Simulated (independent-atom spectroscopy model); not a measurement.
**Electron backscattering and penetration of Tb₅Sn₃**

Material: Tb₅Sn₃, density 8.297 g/cm³ (from a DFT-relaxed cell). Monte Carlo simulation with 6000 electron tracks, free-atom Dirac elastic cross sections and the Joy-Luo stopping power; no straggling, secondaries or channelling.

Beam tilt 30° from the normal.

| beam (keV) | backscatter coefficient | mean exit energy / beam energy | depth holding 99 % of tracks (nm) | median deposition depth (nm) | radius holding 90 % of exits (nm) |
| --- | --- | --- | --- | --- | --- |
| 3 | 0.46 | 0.73 | 69 | 18 | 34 |
| 7 | 0.46 | 0.76 | 230 | 64 | 120 |
| 15 | 0.47 | 0.77 | 730 | 210 | 390 |

Run: 0.91 s of CPU time on 1 thread of Intel(R) Xeon(R) Processor @ 2.60GHz (shared host), peak memory 0.87 GiB.
